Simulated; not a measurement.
# How far is this MnC2 from the hull?

Method: DFT PBE, scalar-relativistic, plane waves, PAW. All cells share a 420 eV cutoff and Γ-centred k meshes spaced at most about 0.3 Å⁻¹ (about 0.25 or finer for metals, 2π included). Spin is collinear.

Energies over the elements count from the elements' standard structures at the same level, with no fitted energy shifts.

Temperature and zero-point effects are left out. No dispersion correction is applied, so the spacing and binding between layers, chains or molecules are poorly described (MnC2 P6/mmm). The reference form of C is held partly by dispersion forces, which this level lacks. The magnetic state reached may not be the lowest.

The competitors are the elements and 4 reference phases of this chemical system (from databases or known types: Mn23C6, Mn3C, Mn5C2, Mn7C3), relaxed at the same level; other known phases may be missing.

The candidate was reached from: TbB2 type (P6/mmm).

```
CELL_PARAMETERS angstrom
2.48385 0.00000 0.00000
-1.24192 2.15107 0.00000
0.00000 0.00000 8.22157
ATOMIC_POSITIONS crystal
Mn 0.00000 0.00000 0.00000
C 0.33333 0.66667 0.50000
C 0.66667 0.33333 0.50000
```

The lowest competing mixture at this composition:

```csv
phase,space group,source,share of atoms,ΔE_f (eV/atom)
C,-,element,0.5797,-0.0002
Mn23C6,Fm-3m (No. 225),Materials Project,0.4203,-0.082
```

The lowest database cell of C (-0.0002) lies slightly below the reference, hence the non-zero entry.

**Question.** What are the hull's energy here, the candidate's formation energy and its margin?

**Answer.** The hull lies at -0.035 eV/atom, the weighted sum of the last column. The candidate has 0.668 eV/atom, which is 0.70 eV/atom above it. The candidate matches no cell in the subsets of the Crystallography Open Database and the Materials Project at hand. The margin is far too high for a likely synthesis. It holds C–C nets (shortest 1.43 Å). It carries parallel moments up to 2.9 μB.
